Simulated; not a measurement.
ZnSe:
```xyz
2
Lattice="0.0000 2.6065 2.6065 2.6065 0.0000 2.6065 2.6065 2.6065 0.0000" Properties=species:S:1:pos:R:3 pbc="T T T"
Zn     0.0000     0.0000     0.0000
Se     2.6065     2.6065     2.6065
```

Relaxed with LDA.

Question: Decompose the optical modes at the zone centre into irreducible representations, and say which are infrared and Raman allowed.

Answer: Point group m-3m: Γ_opt = T1u. Infrared: T1u. Raman: none.

Question: Assign frequencies (DFPT, LDA (plane waves, PAW)).

Answer: T1u 93 cm⁻¹.

Space group Fm-3m (rock salt). This is a known high-pressure phase of the composition, computed here at zero pressure and temperature. Symmetry was held in the LDA relaxation; of distortions, only those at the zone centre were tested. As this level gives no gap, phonon frequencies hold no LO–TO term and depend on the k-mesh and smearing (Fermi–Dirac, 0.1 eV here).

Potentials: the earlier of the program's two PAW sets. The files were generated under PBE; for other functionals the program regenerates the frozen cores, and for LDA and PBEsol the local potential too.
